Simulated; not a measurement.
SrAlSi:
Space group P-6m2 (No. 187); a = 4.270 Å, b = 4.270 Å, c = 4.735 Å, α = 90.00°, β = 90.00°, γ = 120.00°

```csv
atom,site,symmetry,x,y,z
Sr,1a,-6m2,0.0000,0.0000,0.0000
Al,1f,-6m2,0.6667,0.3333,0.5000
Si,1d,-6m2,0.3333,0.6667,0.5000
```

Relaxed at zero pressure with the unnamed program at the PBE level (PAW).

Q: The volume is lowered by 9 % and shape and atoms relax at that volume. What pressure results, and how do the axes share the change?

A: 5.6 GPa; a -2.0 %, b -2.0 %, c -5.3 %; the energy rises by 36 meV/atom.

Q: Give the new structure.

A: 
Space group P-6m2 (No. 187); a = 4.187 Å, b = 4.187 Å, c = 4.482 Å, α = 90.00°, β = 90.00°, γ = 120.00°

```json
[
 {"atom": "Sr", "site": "1a", "symmetry": "-6m2", "x": "0.0000", "y": "0.0000", "z": "0.0000"},
 {"atom": "Al", "site": "1f", "symmetry": "-6m2", "x": "0.6667", "y": "0.3333", "z": "0.5000"},
 {"atom": "Si", "site": "1d", "symmetry": "-6m2", "x": "0.3333", "y": "0.6667", "z": "0.5000"}
]
```

The phase is kept; no other phase was compared at this pressure.

The first step of the workflow began from a Materials Project structure, measured or hypothetical; the Crystallography Open Database copy checked does not list it. With Al and Si taken as one species the cell has the higher symmetry P6/mmm, so it may be an ordered model of a mixed-site phase. Its standing as an ambient phase is unchecked. The PBE relaxation kept the symmetry of its start; of distortions, only those at the zone centre were tested.

Potentials: the later of the program's two PAW sets.
